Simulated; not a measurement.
Input:

Input:
```yaml
crystal:
  lattice:
    - [4.6437823208, 0.0, 0.0]
    - [0.0, 8.5357944603, 0.0]
    - [-3.563407291, 0.0, 6.7942151737]
  atoms:
    - { symbol: Cu, position: [0.0, 0.5, 0.5] }
    - { symbol: Cu, position: [0.0, 0.0, 0.0] }
    - { symbol: Cu, position: [0.5, 0.5, 0.0] }
    - { symbol: Cu, position: [0.5, 0.0, 0.5] }
    - { symbol: P, position: [0.8604314542, 0.6775290296, 0.8123050127] }
    - { symbol: P, position: [0.1395685458, 0.3224709704, 0.1876949873] }
    - { symbol: P, position: [0.1395685458, 0.1775290296, 0.6876949873] }
    - { symbol: P, position: [0.8604314542, 0.8224709704, 0.3123050127] }
    - { symbol: O, position: [0.1742009908, 0.6262591963, 0.9910034093] }
    - { symbol: O, position: [0.8257990092, 0.3737408037, 0.0089965907] }
    - { symbol: O, position: [0.8257990092, 0.1262591963, 0.5089965907] }
    - { symbol: O, position: [0.1742009908, 0.8737408037, 0.4910034093] }
    - { symbol: O, position: [0.7944046705, 0.6119531001, 0.6112496427] }
    - { symbol: O, position: [0.2055953295, 0.3880468999, 0.3887503573] }
    - { symbol: O, position: [0.2055953295, 0.1119531001, 0.8887503573] }
    - { symbol: O, position: [0.7944046705, 0.8880468999, 0.1112496427] }
    - { symbol: O, position: [0.5548997552, 0.63784179, 0.8350907351] }
    - { symbol: O, position: [0.4451002448, 0.36215821, 0.1649092649] }
    - { symbol: O, position: [0.4451002448, 0.13784179, 0.6649092649] }
    - { symbol: O, position: [0.5548997552, 0.86215821, 0.3350907351] }
    - { symbol: O, position: [0.1321586511, 0.1408852015, 0.2068757612] }
    - { symbol: O, position: [0.8678413489, 0.8591147985, 0.7931242388] }
    - { symbol: O, position: [0.8678413489, 0.6408852015, 0.2931242388] }
    - { symbol: O, position: [0.1321586511, 0.3591147985, 0.7068757612] }
kpoints:
  mp_grid: { grid: [7, 4, 4] }
hamiltonian:
  xc: r2scan
  pseudopotentials: { kind: paw }
scf:
  occupations: { method: gaussian, width: 0.01 }
relax:
  f_tol: 0.01
  max_steps: 60
  cell: { stress_tol: 0.03 }
output: { eigenvalues: true }
```

Output (shortened):

```
Pseudopotential: Cu, paw, valence charge 19
Pseudopotential: P, paw, valence charge 5
Pseudopotential: O, paw, valence charge 6
Functional definition: r2SCAN
Crystal: 24 atoms, lattice volume = 269.312 Å³
Basis set: ecut = 500 eV, 6841 PW (Γ), exchange–correlation on 144×256×240 points (64 copies of the dense FFT grid, shifted against one another)
Bands: 120, of which v1, the nominal top of the filled ones, is band 96 counted from 1 (95 counted from 0)
Symmetry: 4 space group operations
Space group: P21/c (ITA 14), of the structure as read, at distance tolerance 6.5e-5 Å
k-points: 45 of 112
SCF 1 converged in 13 iterations: F = -38655.112247 eV  dr2 = 5.04e-8
relax step   1: F+E_penalty+E_count = -38655.11224748 eV  Δ(F+E_penalty+E_count) = +0.000e0 eV  max|allowed force component| = 1.629e-2 eV/Å  Δτ_max = 0.0000 Å  P = -0.023 GPa  Ω = 269.312 Å³  (13 SCF iters, dr2 threshold 1.00e-7 eV, accepted)
Crystal: 24 atoms, lattice volume = 269.295 Å³
SCF 2 converged in 5 iterations: F = -38655.112284 eV  dr2 = 1.16e-8
relax step   2: F+E_penalty+E_count = -38655.11228422 eV  Δ(F+E_penalty+E_count) = -3.673e-5 eV  max|allowed force component| = 1.345e-2 eV/Å  Δτ_max = 0.0003 Å  P = -0.010 GPa  Ω = 269.295 Å³  energy of the carried Pulay correction = +1.104e-5 eV  (5 SCF …
Crystal: 24 atoms, lattice volume = 269.295 Å³
SCF 3 converged in 8 iterations: F = -38655.112326 eV  dr2 = 3.00e-9
relax step   3: F+E_penalty+E_count = -38655.11232560 eV  Δ(F+E_penalty+E_count) = -4.139e-5 eV  max|allowed force component| = 1.946e-3 eV/Å  Δτ_max = 0.0012 Å  P =  0.000 GPa  Ω = 269.295 Å³  energy of the carried Pulay correction = +1.082e-5 eV  (8 SCF …
Crystal: 24 atoms, lattice volume = 269.295 Å³
SCF 4 converged in 7 iterations: F = -38655.112303 eV  dr2 = 3.42e-11
relax step   4: F+E_penalty+E_count = -38655.11230281 eV  Δ(F+E_penalty+E_count) = +2.280e-5 eV  max|allowed force component| = 1.953e-3 eV/Å  Δτ_max = 0.0000 Å  P =  0.000 GPa  Ω = 269.295 Å³  stress off target by 5.79e-3 GPa  SCF on the basis re-selected at …
SCF converged after 7 iterations
Free energy (F): -38655.112303 eV
Harris-Foulkes:  -38655.112303 eV  (|F-HF|=7.28e-11)
Internal energy: -38655.112303 eV  (E = F + TS)
E sigma→0 (E₀):  -38655.112303 eV
Fermi energy:    5.273710 eV
--- Per-component energies (eV) ---
  E_band       = -2793.402481
  E_kinetic    = 4334.868056
  E_local      = -30417.483085  (includes V_loc(G=0)·N_el)
  E_nonlocal   = 2412.940826
  E_hartree    = 12833.879118
  E_xc         = -1747.611279
  E_vxc        = -2461.160505  (∫ρ·V_xc dr)
  E_paw        = -11526.684569  (= ΣΔE_a)
  E_vpaw       = -2490.707642  (= ΣTr[D̂ρ^β])
  E_aug_tail   = 0.016844  (compensation charges beyond the density's cutoff)
  E_vtau       = 160.364926  (kinetic-family band-sum trace: ∫τ·v_τ [+ j·A + Jᵃ·Aᵃ] dr)
  E_ewald      = -14542.959359
  E_core_change = -2.078855  (= ΣΔE_core)
  E_smearing   =  0.000000  (= −TS)
  E_closure    =  0.000000  (closes the sum)
  Σ components = -38655.112303   (vs F -38655.112303, Δ=0.00e0)
--- Forces (eV/Å), atoms counted from 1 ---
  atom   1  Cu     0.00000000     0.00000000     0.00000000
  atom   2  Cu     0.00000000     0.00000000     0.00000000
  atom   3  Cu     0.00000000     0.00000000     0.00000000
  atom   4  Cu     0.00000000     0.00000000     0.00000000
  atom   5  P     -0.00195349     0.00027931    -0.00048738
  atom   6  P      0.00195349    -0.00027931     0.00048738
  atom   7  P      0.00195349     0.00027931     0.00048738
  atom   8  P     -0.00195349    -0.00027931    -0.00048738
  atom   9  O      0.00033101    -0.00008832    -0.00020768
  atom  10  O     -0.00033101     0.00008832     0.00020768
  atom  11  O     -0.00033101    -0.00008832     0.00020768
  atom  12  O      0.00033101     0.00008832    -0.00020768
  atom  13  O      0.00045002     0.00131969     0.00053545
  atom  14  O     -0.00045002    -0.00131969    -0.00053545
  atom  15  O     -0.00045002     0.00131969    -0.00053545
  atom  16  O      0.00045002    -0.00131969     0.00053545
  atom  17  O      0.00109805    -0.00144822    -0.00035519
  atom  18  O     -0.00109805     0.00144822     0.00035519
  atom  19  O     -0.00109805    -0.00144822     0.00035519
  atom  20  O      0.00109805     0.00144822    -0.00035519
  atom  21  O     -0.00010502    -0.00105285     0.00056661
  atom  22  O      0.00010502     0.00105285    -0.00056661
  atom  23  O      0.00010502    -0.00105285    -0.00056661
  atom  24  O     -0.00010502     0.00105285     0.00056661
  max |Σ_I F_I| component: 2.17e-19 eV/Å
--- Stress (GPa, compression-positive) ---
       -0.003509       0.000000      -0.002165
        0.000000       0.005787       0.000000
       -0.002172       0.000000      -0.002802
  P = ⅓ Tr σ = -0.0002 GPa (-0.002 kbar)
--- Band table (eV; the first three rows and the last of 45) ---
  k-point 0: bands = ["-111.7462", "-111.7462", "-111.7058", "-111.7058", "-67.9085", "-67.9085", "-67.9033", "-67.9033", "-67.8816", "-67.8816", "-67.8700", "-67.8700", "-66.7992", "-66.7992", "-66.6724", "-66.6724", "-17.0865", "-16.7040", "-16.6639", …
  k-point 1: bands = ["-111.7462", "-111.7462", "-111.7058", "-111.7058", "-67.9085", "-67.9085", "-67.9033", "-67.9033", "-67.8816", "-67.8816", "-67.8700", "-67.8700", "-66.7992", "-66.7992", "-66.6724", "-66.6724", "-17.0328", "-16.7339", "-16.6852", …
  k-point 2: bands = ["-111.7462", "-111.7462", "-111.7058", "-111.7058", "-67.9085", "-67.9085", "-67.9033", "-67.9033", "-67.8816", "-67.8816", "-67.8700", "-67.8700", "-66.7992", "-66.7992", "-66.6724", "-66.6724", "-16.8926", "-16.8926", "-16.6406", …
  k-point 44: bands = ["-111.7462", "-111.7462", "-111.7058", "-111.7058", "-67.9085", "-67.9085", "-67.9033", "-67.9033", "-67.8816", "-67.8816", "-67.8700", "-67.8700", "-66.7992", "-66.7992", "-66.6724", "-66.6724", "-16.7349", "-16.7349", "-16.5595", …
--- Relaxed structure (3 steps of the walk, 3 accepted, 1 SCFs on fresh bases) ---
  F+E_penalty+E_count = -38655.11230281 eV   max|allowed force component| = 1.953e-3 eV/Å   (the final SCF, on the basis selected at the relaxed cell)
  cell:  # Å, volume = 269.2953 Å³
    - [4.644405354784556, -1.721064843009469e-19, 0.0007750986985657862]
    - [-3.1635108491145874e-19, 8.533017540819783, -2.4793173638123095e-19]
    - [-3.562751346494988, 0.0, 6.794509167174966]
  atoms:
    - { symbol: Cu, position: [0.0, 0.5, 0.5] }
    - { symbol: Cu, position: [0.0, 0.0, 0.0] }
    - { symbol: Cu, position: [0.5, 0.5, 0.0] }
    - { symbol: Cu, position: [0.5, 0.0, 0.5000000000000001] }
    - { symbol: P, position: [0.8605067630066967, 0.6774815632581679, 0.8122933567301006] }
    - { symbol: P, position: [0.1394932369933034, 0.3225184367418322, 0.18770664326989955] }
    - { symbol: P, position: [0.13949323699330346, 0.1774815632581678, 0.6877066432698996] }
    - { symbol: P, position: [0.8605067630066968, 0.8225184367418321, 0.3122933567301005] }
    - { symbol: O, position: [0.17420476211107672, 0.6263003139742613, 0.9909225056873948] }
    - { symbol: O, position: [0.8257952378889232, 0.3736996860257386, 0.009077494312605246] }
    - { symbol: O, position: [0.8257952378889233, 0.12630031397426134, 0.5090774943126054] }
    - { symbol: O, position: [0.17420476211107686, 0.8736996860257386, 0.4909225056873949] }
    - { symbol: O, position: [0.7943079726107429, 0.6120927361550134, 0.611115685686418] }
    - { symbol: O, position: [0.20569202738925735, 0.3879072638449865, 0.3888843143135822] }
    - { symbol: O, position: [0.2056920273892574, 0.11209273615501351, 0.8888843143135824] }
    - { symbol: O, position: [0.7943079726107428, 0.8879072638449865, 0.11111568568641783] }
    - { symbol: O, position: [0.5550056788287263, 0.6378318544642234, 0.8350831906569725] }
    - { symbol: O, position: [0.4449943211712737, 0.36216814553577653, 0.16491680934302774] }
    - { symbol: O, position: [0.4449943211712738, 0.13783185446422339, 0.6649168093430279] }
    - { symbol: O, position: [0.5550056788287265, 0.8621681455357766, 0.33508319065697234] }
    - { symbol: O, position: [0.13214490196610548, 0.1408564645030873, 0.20691427961416806] }
    - { symbol: O, position: [0.8678550980338948, 0.8591435354969127, 0.7930857203858322] }
    - { symbol: O, position: [0.8678550980338946, 0.6408564645030873, 0.2930857203858321] }
    - { symbol: O, position: [0.1321449019661055, 0.35914353549691264, 0.7069142796141682] }
```

Cost: roughly 17 core-minutes on shared cores.

Space group P2_1/c. The first step of the workflow began from a Materials Project structure, measured or hypothetical; the Crystallography Open Database copy checked does not list it. Whether it is the stable phase at ambient conditions was not checked. The cell was relaxed with r²SCAN under the symmetry of its start; its stability against distortions is not shown here. No spin polarisation was allowed. No Hubbard U is applied.

Potentials: the later of the program's two PAW sets.

The program is a plane-wave DFT code.
